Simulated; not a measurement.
Consider the following.

LaOF:
```cif
data_F2La2O2
_chemical_formula_sum 'La2 O2 F2'
_space_group_name_H-M_alt 'P4/nmm :1'
_space_group_IT_number 129
_space_group_name_Hall 'P 4ab 2ab -1ab'
_cell_length_a 4.00104
_cell_length_b 4.00104
_cell_length_c 5.71191
_cell_angle_alpha 90.000
_cell_angle_beta 90.000
_cell_angle_gamma 90.000
loop_
_space_group_symop_operation_xyz
  'x, y, z'
  '-y+1/2, x+1/2, z'
  '-x, -y, z'
  'y+1/2, -x+1/2, z'
  'x+1/2, -y+1/2, -z'
  '-y, -x, -z'
  '-x+1/2, y+1/2, -z'
  'y, x, -z'
  '-x+1/2, -y+1/2, -z'
  'y, -x, -z'
  'x+1/2, y+1/2, -z'
  '-y, x, -z'
  '-x, y, z'
  'y+1/2, x+1/2, z'
  'x, -y, z'
  '-y+1/2, -x+1/2, z'
loop_
_atom_site_label
_atom_site_type_symbol
_atom_site_symmetry_multiplicity
_atom_site_Wyckoff_symbol
_atom_site_fract_x
_atom_site_fract_y
_atom_site_fract_z
_atom_site_occupancy
La1 La 2 c 0.00000 0.50000 0.28199 1
O1 O 2 b 0.50000 0.50000 0.50000 1
F1 F 2 a 0.00000 0.00000 0.00000 1
```

This is the LDA-relaxed structure.

Problem. All from DFT-LDA with PAW potentials, unless another level is named. Predict the Born charges (a third of the trace).

Solution. La +3.99, O -2.51, F -1.48 e.

Problem. Give the static dielectric constant ε0 (ions relaxed, cell fixed).

Solution. 14.7 (xx = yy), 11.1 (zz).

Problem. Next, the electronic dielectric constant ε∞ (DFPT)?

Solution. 3.83 (xx = yy), 3.40 (zz).

The workflow started from a Materials Project entry (that database holds measured and hypothetical structures alike); the Crystallography Open Database copy checked does not list it. COD files the formula under space group No. 166, so this cell is another polymorph or a model. Whether it is the stable phase at ambient conditions was not checked. Symmetry was held in the LDA relaxation; phonons on a q-mesh show no instability. Spin–orbit coupling is left out wherever it is not named.

Potentials: the later of the program's two PAW sets.
